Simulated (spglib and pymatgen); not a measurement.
# MgF2: one structure

Space group Pnnm (No. 58); a = 4.644 Å, b = 4.735 Å, c = 3.092 Å, α = 90.00°, β = 90.00°, γ = 90.00°

```csv
atom,site,symmetry,x,y,z
Mg,2a,..2/m,0.0000,0.0000,0.0000
F,4g,..m,0.2858,0.3202,0.0000
```

**Question.** Which reflections appear in the electron diffraction pattern down [101]?

**Answer.** one of each Friedel pair, out to 0.93 1/Å (kinematic intensities, thin crystal, no double diffraction; above 0.5 % of the strongest):

```tsv
hkl	g (1/Å)	d (Å)	I (%)
1 0 -1	0.389	2.574	37
1 1 -1	0.442	2.261	100
1 -1 -1	0.442	2.261	100
1 2 -1	0.574	1.742	48
1 -2 -1	0.574	1.742	48
1 3 -1	0.743	1.345	3.2
1 -3 -1	0.743	1.345	3.2
2 0 -2	0.777	1.287	6.0
2 1 -2	0.805	1.242	7.1
2 -1 -2	0.805	1.242	7.1
040	0.845	1.184	5.4
2 2 -2	0.884	1.131	47
2 -2 -2	0.884	1.131	47
1 4 -1	0.930	1.075	12
1 -4 -1	0.930	1.075	12
```

The structure is the DFT-relaxed one (GGA, GGA+U or r2SCAN) of Materials Project entry mp-1072956. (spglib and pymatgen; tolerance 0.01 Å.)
